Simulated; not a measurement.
## Is this HfSn2O6 stable against decomposition?

Level of theory: DFT PBE, scalar-relativistic, plane waves, PAW. Settings: cutoff 420 eV, Γ-centred meshes spaced at most about 0.3 Å⁻¹ (2π included), Gaussian smearing. No spin polarisation.

Energies over the elements count from the elements' standard structures at the same level (O₂ as a molecule), with no fitted energy shifts. The references include grey tin.

These are static total energies at zero pressure. These runs have no spin–orbit coupling, which can matter for Hf.

The competitors are the elements and 11 reference phases of this chemical system (from databases or known types, among them Hf3Sn, Hf5Sn3, Hf5Sn4, HfO2, HfSn, HfSn2, Sn2O, Sn3O), relaxed at the same level; other known phases may be missing.

The candidate was reached from: Hf and Sn ordered on fluorite sites.

```cif
data_structure
_symmetry_space_group_name_H-M 'P 1'
_symmetry_Int_Tables_number 1
_cell_length_a 3.5633
_cell_length_b 3.5633
_cell_length_c 9.2186
_cell_angle_alpha 90.000
_cell_angle_beta 90.000
_cell_angle_gamma 120.000
_cell_volume 101.37
loop_
_atom_site_label
_atom_site_type_symbol
_atom_site_fract_x
_atom_site_fract_y
_atom_site_fract_z
_atom_site_occupancy
Hf1 Hf 0.00000 0.00000 0.50000 1
Sn1 Sn 0.66667 0.33333 0.83210 1
Sn2 Sn 0.33333 0.66667 0.16790 1
O1 O 0.00000 0.00000 0.74635 1
O2 O 0.33333 0.66667 0.41677 1
O3 O 0.66667 0.33333 0.08376 1
O4 O 0.66667 0.33333 0.58323 1
O5 O 0.00000 0.00000 0.25365 1
O6 O 0.33333 0.66667 0.91624 1
```

Q: Into what would it decompose?

A: Its formation energy is -2.025 eV/atom. The lowest competing mixture at this composition is this:

| phase | space group | source | share of atoms | ΔE_f (eV/atom) |
| --- | --- | --- | --- | --- |
| HfO2 | P2_1/c (No. 14) | Materials Project | 0.3333 | -3.461 |
| SnO2 | P4_2/mnm (No. 136) | Materials Project | 0.6667 | -1.612 |

The mixture lies at -2.228 eV/atom, and the candidate lies 0.20 eV/atom above it. The candidate matches no cell in the subsets of the Crystallography Open Database and the Materials Project at hand. A phase this far over the hull is unlikely to be made.
